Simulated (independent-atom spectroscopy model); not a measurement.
**Photoelectron survey of Dy₄InRh**

Material: Dy₄InRh, density 9.18 g/cm³ (from a DFT-relaxed cell). Peak areas are calculated for a homogeneous solid (computed cross sections, dipole angular factors, TPP-2M paths, tabulated binding energies of the elements, no chemical shifts). The TPP-2M gap parameter is set to 0, which shortens the paths if the solid is an insulator. At this photon energy non-dipole terms are ignored and TPP-2M is extrapolated. Listed are full shells bound by more than 14 eV, with kinetic energy above 150 eV and area above 1 % of the strongest (a doublet is listed only if both partners pass the cuts on binding and kinetic energy, and then whole if its stronger partner passes 1 %); Auger lines and the 2s levels of N, O and F are left out, and shallow levels are bands in real solids.

Conditions: photon energy 9251.7 eV, 90° between source and analyser.

```csv
binding energy (eV),assignment,relative intensity
26.3,Dy 5p,3.2
49.9,Dy 5s,1.8
73.5,In 4p,1.4
153.6,Dy 4d,10.0
293.2,Dy 4p3/2,15.2
333.5,Dy 4p1/2,8.9
414.2,Dy 4s,10.3
496.5,Rh 3p3/2,3.2
521.3,Rh 3p1/2,1.8
628.1,Rh 3s,3.6
665.3,In 3p3/2,4.8
703.2,In 3p1/2,2.7
827.2,In 3s,4.5
1292.0,Dy 3d5/2,26.4
1333.0,Dy 3d3/2,20.1
1676.0,Dy 3p3/2,61.5
1842.0,Dy 3p1/2,34.9
2047.0,Dy 3s,35.2
3004.0,Rh 2p3/2,15.9
3146.0,Rh 2p1/2,9.0
3412.0,Rh 2s,13.7
3730.0,In 2p3/2,21.3
3938.0,In 2p1/2,11.9
4238.0,In 2s,14.7
7790.0,Dy 2p3/2,100.0
8581.0,Dy 2p1/2,32.3
9046.0,Dy 2s,10.3
```
